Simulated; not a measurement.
Input:

Fe2Ge:
```
CELL_PARAMETERS angstrom
      4.14848     0.00000     0.00000
     -2.07424     3.59269     0.00000
      0.00000     0.00000     4.99644
ATOMIC_POSITIONS crystal
  Fe 0.00000 0.00000 0.00000
  Fe 0.00000 0.00000 0.50000
  Fe 0.66667 0.33333 0.75000
  Fe 0.33333 0.66667 0.25000
  Ge 0.66667 0.33333 0.25000
  Ge 0.33333 0.66667 0.75000
```
The run is spin-polarised, in the one order tried: ferromagnetic.

This is the r²SCAN-relaxed structure.

Task: All from DFT-r²SCAN with PAW potentials, unless another level is named. Predict the Bader charges.

Result: Fe +0.08 to +0.29, Ge -0.37 e.

Space group P6_3/mmc. The workflow started from a Materials Project entry (that database holds measured and hypothetical structures alike); the Crystallography Open Database copy checked does not list it. Whether it is the stable phase at ambient conditions was not checked. Symmetry was held in the r²SCAN relaxation; whether a distortion lowers the energy is not shown. Magnetic state: ferromagnetic, the only order run, not a proven ground state. Other orbital occupations within this spin state were not tried. For itinerant 3d metals, meta-GGAs of the SCAN family and hybrids are commonly reported to give too large moments.

Potentials: the later of the program's two PAW sets.
